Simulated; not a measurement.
**AcP (antiNiAs structure)**

Method: PBE, scalar-relativistic; no spin polarisation; PAW, 600 eV, 10×10×6 k-mesh, Gaussian smearing of 0.05 eV; PAW files: the program's generated set soft_2.

```
Ac P
1.0
     4.32702    0.00000    0.00000
    -2.16351    3.74731    0.00000
     0.00000    0.00000    7.55469
Ac P
2 2
Direct
  0.33333 0.66667 0.25000
  0.66667 0.33333 0.75000
  0.00000 0.00000 0.00000
  0.00000 0.00000 0.50000
```

The start was a prototype's sites filled with these elements, not a measured cell.

The cell has space group P6_3/mmc (read at 0.01 Å). In it the stress is 0.00, 0.00, 0.00, 0.00, 0.00, 0.00 GPa and the largest force component 0.000 eV/Å. Each change below starts from this cell, without further relaxation. Stress is in GPa, positive in compression, in the order xx, yy, zz, yz, xz, xy; energies are counted from the cell above and are free energies with the smearing's entropy, which match forces and stress in a metal.

Task: What happens when atom 2 (Ac) is moved by 0.12 Å along y?

Result: The energy changes by 32.7 meV per cell, and the force on it along the shift is -0.560 eV/Å (−F/u = 4.67 eV/Å²). Stress: -0.27, 0.46, 0.26, 0.00, 0.00, 0.00.
```
atom  Fx (eV/Å)      Fy      Fz
 Ac1      0.000   0.045   0.000
 Ac2      0.000  -0.560   0.000
  P3      0.000   0.258   0.038
  P4      0.000   0.258  -0.038
```
In a harmonic crystal the energy would rise by −½F·u = ½ × 4.67 × 0.12² eV = 33.6 meV, which matches.

Task: What happens when atom 3 (P) is moved by 0.02 Å along x?

Result: The energy changes by 0.6 meV per cell, and the force on it along the shift is -0.060 eV/Å (−F/u = 2.99 eV/Å²). Stress: 0.00, 0.00, 0.01, 0.00, 0.00, 0.00.
| atom | Fx (eV/Å) | Fy | Fz |
| --- | --- | --- | --- |
| Ac1 | 0.039 | -0.001 | 0.001 |
| Ac2 | 0.039 | 0.001 | -0.001 |
| P3 | -0.060 | 0.000 | 0.000 |
| P4 | -0.019 | 0.000 | 0.000 |

Task: A single strain component, atoms carried along, gave the stress 0.03, 0.04, 0.05, 0.77, 0.00, 0.00. Which component, and about how large?

Result: An engineering strain of -2 % in yz; the energy changes by 5.9 meV per cell.

Task: What stress follows from an engineering strain of 2 % in zz, atoms carried along?

Result: -0.64, -0.64, -2.72, 0.00, 0.00, 0.00 GPa; the energy changes by 20.9 meV per cell.
The change of the stress over the strain gives a clamped-atom stiffness of about 136 GPa for this component, a secant value that lies under the elastic constant in tension and over it in compression, by several per cent for each per cent of strain.
In a harmonic crystal the energy would rise by V(½Cε² − σ₀ε), with σ₀ the stress of the unstrained cell, = 20.7 meV, which matches.

Task: All atoms and the cell are disturbed at random:
```
CELL_PARAMETERS angstrom
4.29800 -0.01327 -0.00220
-2.16049 3.78122 -0.01959
-0.00384 -0.04172 7.39931
ATOMIC_POSITIONS crystal
Ac 0.32149 0.67879 0.24448
Ac 0.67636 0.32451 0.75835
P 0.97686 0.98459 0.99970
P 0.02529 0.01210 0.49746
```
Give the energy change, the stress and the forces.

Result: 115.2 meV per cell; stress 1.79, 0.58, 3.08, 0.33, 0.16, -0.45 GPa.
```
atom  Fx (eV/Å)      Fy      Fz
 Ac1      0.409  -0.341   0.617
 Ac2     -0.276   0.152  -0.765
  P3      0.116   0.144  -0.005
  P4     -0.249   0.046   0.153
```

Task: All atoms and the cell are disturbed at random:
```
CELL_PARAMETERS angstrom
4.36838 0.01140 0.07838
-2.17432 3.66633 0.00355
0.13684 0.08616 7.48318
ATOMIC_POSITIONS crystal
Ac 0.33384 0.69910 0.25203
Ac 0.66358 0.31632 0.76245
P 0.00945 0.98661 0.98771
P 0.99313 0.99796 0.49781
```
Give the energy change, the stress and the forces.

Result: 171.1 meV per cell; stress 1.68, 1.82, 2.38, -0.63, -1.73, -0.10 GPa. The gap on the mesh goes from zero (metallic) to 0.08 eV (close to the smearing width).
```tsv
atom	Fx (eV/Å)	Fy	Fz
Ac1	0.467	-0.524	0.367
Ac2	0.161	0.236	-0.819
P3	-0.480	0.115	0.583
P4	-0.148	0.174	-0.132
```

Scalar-relativistic only: spin–orbit splittings of the heavy atoms' levels are missing.

Run times: 7 timed runs behind this (PBE single point; inputs of 4 atoms) needed 10 to 94 s of wall time each (median 53 s), on 2 threads of Arm Neoverse V1. Launch command: `dft run input.yaml --threads 2 --pin off --max-ram 3072MiB --backend cpu --events-out ev --progress --plain --runs-dir out`. The hosts were shared with other jobs. The program was a development build.
